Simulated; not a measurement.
Starting cell, TiS2 (CdI2 type):

```
TiS2
1.0
    6.81995     0.00000     0.00000
   -1.70499     2.95313     0.00000
    0.00000     0.00000     5.74070
Ti S
2 4
Direct
  0.00000   0.00000   0.00000
  0.50000   0.00000   0.00000
  0.16667   0.66667   0.24491
  0.66667   0.66667   0.24491
  0.33333   0.33333   0.75509
  0.83333   0.33333   0.75509
```

Scan: atom 3 (S, nearest neighbour Ti at 2.419 Å; its periodic images, 3.4 Å or more away, move with it) is displaced along Cartesian z, direction (0.000, 0.000, 1.000) in Cartesian axes, by s. The other atoms stay.

Method: r2SCAN+rVV10 (plane waves to 500 eV, PAW, scalar-relativistic). k mesh 13×13×7 (Γ-centred), Fermi-Dirac smearing 0.05 eV. E stands for the smeared free energy. As the smearing reaches across the gap at some points, energies and forces of such displacements shift with the k mesh and the smearing. TiS2 is run without spin polarisation. TiS2 was relaxed with its symmetry unable to fall. ΔE is measured from the undisplaced structure. The last digit holds for this mesh only.

| s (Å) | ΔE (meV/cell) |
|---|---|
| -0.240 | 306.4 |
| -0.192 | 194.5 |
| -0.144 | 108.4 |
| -0.096 | 47.7 |
| -0.048 | 11.8 |
| 0.000 | 0.0 |
| 0.048 | 11.5 |
| 0.096 | 45.3 |
| 0.144 | 100.5 |
| 0.192 | 175.8 |
| 0.240 | 270.0 |

Question: What force constant k = d²E/ds² at s = 0 does the table give?

Answer: 10 eV/Å². It is the second difference of the nearest points, corrected with the next pair.

Question: With k = 10.11 eV/Å² from the forces, is the well harmonic out to s = 0.240 Å?

Answer: ½ks² = 291 meV/cell against the computed 270 meV/cell, so the well is softer than harmonic there.

(For displaced atoms, the force is minus the slope of the energy, and its curvature is a force constant, which sets phonon frequencies.)
